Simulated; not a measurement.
Cr2CO2:
```yaml
crystal:
  lattice:
    - [2.89376, 0.00000, 0.00000]
    - [-1.44688, 2.50607, 0.00000]
    - [0.00000, 0.00000, 35.00000]
  atoms:
    - { symbol: O, position: [0.33333, 0.66667, 0.43700] }
    - { symbol: Cr, position: [0.66667, 0.33333, 0.46330] }
    - { symbol: C, position: [0.00000, 0.00000, 0.50000] }
    - { symbol: Cr, position: [0.33333, 0.66667, 0.53670] }
    - { symbol: O, position: [0.66667, 0.33333, 0.56300] }
```
The run is spin-polarised.
Free-standing layer in the xy plane with vacuum along z and no interaction between images.

Relaxed with PBE.

Q: All from PBE (plane waves, PAW), unless another level is named. Give the magnetic order.

A: ferromagnetic.

Q: Next, the net moment?

A: 0.80 μB per atom.

Space group P-3m1 (M2XT2 MXene (fcc sites)-type). The layer was typed in or built on a layer type; whether it exists free-standing was not checked. The PBE relaxation kept the symmetry of its start; whether a distortion lowers the energy is not shown. The final state is ferromagnetic, chosen from 4 collinear starts compared on coarse meshes (ties went to the first, and starts can fall back to one state), not a proven ground state. No Hubbard U is applied.

Potentials: the later of the program's two PAW sets.
